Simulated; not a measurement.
**Notes on HF2**

```xyz
6
Lattice="1.2896 2.1422 0.0365 -1.2609 2.1256 0.0723 -0.1402 0.2455 9.9264" Properties=species:S:1:pos:R:3 pbc="T T T"
H    -0.1201    1.4522    2.6271
H    -0.2143    2.9838    7.4485
F    -0.2646    1.3940    6.0496
F    -0.0213    2.5742    0.9821
F     0.1228    1.7305    8.5257
F    -0.0079    2.9746    3.9349
```

Level: revPBE, no spin polarisation; 420 eV; 8×8×2 (shifted by 0, 0.5, 0 steps) mesh; fermi-dirac occupations (width 0.1 eV); the program, fixed geometry.

Problem. Is there a gap?

Solution. It is a metal, with about 9 states/eV a cell as the mean within 0.25 eV of the Fermi level, mostly F p (99 %).

Problem. Where is the largest force?

Solution. The largest is on F6: 2.84 eV/Å, components (0.24, 0.38, -2.81). It makes 39° with the line to a nearest neighbour, H1 at 1.84 Å, pointing towards it.

Problem. Is it stable against the elements?

Solution. 0.47 eV an atom against the elements' usual phases (free molecules for gases, crystals otherwise, with no correction for O₂ or N₂), so at this geometry it isn't bound against them. Relaxing would lower it.

Problem. What does the stress say?

Solution. The pressure is -9.2 GPa (compression positive), so with the atoms held at these fractions the cell would first shrink; the forces are large, so a full relaxation may end otherwise. The principal stresses -22.0, -6.1, 0.7 GPa differ, so its shape would change too.

Origin: a cell with some sites substituted, so it need not be a known compound. Caveats: many states at the Fermi level without spin polarisation, so a magnetic state may lie lower; the k mesh is coarse if the cell is a metal; atoms or cell far from equilibrium; forces of this functional can be a tenth off on these datasets.

The run behind this (6 atoms in its input) needed 7.5 s of wall time on 2 threads (processor not recorded). The program was a development build.
